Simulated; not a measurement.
Problem. La$_{3}$In (Cu3Au type, Pm-3m) is relaxed with DFT-PBEsol with PAW potentials. What lattice parameters of the conventional cell result?

Solution. a = 4.967 Å.

The first step of the workflow began from a Materials Project structure, measured or hypothetical; the Crystallography Open Database files this formula in space group No. 221, but the cells were not matched. Whether it is the stable phase at ambient conditions was not checked. Symmetry was held in the PBEsol relaxation; of distortions, only those at the zone centre were tested. Spin–orbit coupling is left out wherever it is not named.

Potentials: the later of the program's two PAW sets.
